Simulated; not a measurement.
The start is a generated cell, Ge3N4 built in the beta-Si3N4 structure type. Cell shape, volume and atoms are optimised at zero target pressure with PBEsol (plane waves to 420 eV, PAW, scalar-relativistic). The first steps use a coarse 3×3×6 k-mesh.

The start:
```
Ge3N4
1.0
    7.93543     0.00000     0.00000
   -3.96771     6.87228     0.00000
    0.00000     0.00000     3.03208
Ge N
6 8
Direct
  0.17520   0.76860   0.25000
  0.23140   0.40660   0.25000
  0.59340   0.82480   0.25000
  0.82480   0.23140   0.75000
  0.76860   0.59340   0.75000
  0.40660   0.17520   0.75000
  0.32980   0.03100   0.25000
  0.96900   0.29880   0.25000
  0.70120   0.67020   0.25000
  0.67020   0.96900   0.75000
  0.03100   0.70120   0.75000
  0.29880   0.32980   0.75000
  0.33333   0.66667   0.25000
  0.66667   0.33333   0.75000
```

```yaml
initial_pressure: "+11.3 GPa (positive: the cell is compressed)"
volume_change: +4.9 %, from 11.81 to 12.39 Å³/atom
optimiser_moves: 6
```

It ends as:

Space group P6₃/m (No. 176); a = b = 8.0566 Å, c = 3.0846 Å, α = β = 90.00°, γ = 120.00°

```tsv
atom	site	symmetry	x	y	z
Ge	6h	m..	0.2372	0.4066	0.2500
N	6h	m..	0.3304	0.0258	0.2500
N	2c	-6..	0.3333	0.6667	0.2500
```

Final values are on a 4×4×9 k-mesh of the relaxed cell. No spin polarisation in the result.

The run could not lose the symmetry of its start.

The first start was generated by placing the elements on the sites of a structure type. Materials Project lists a structure of Ge3N4 in the same space group, P6₃/m (No. 176); the sites were not compared with it, nor with measured phases.
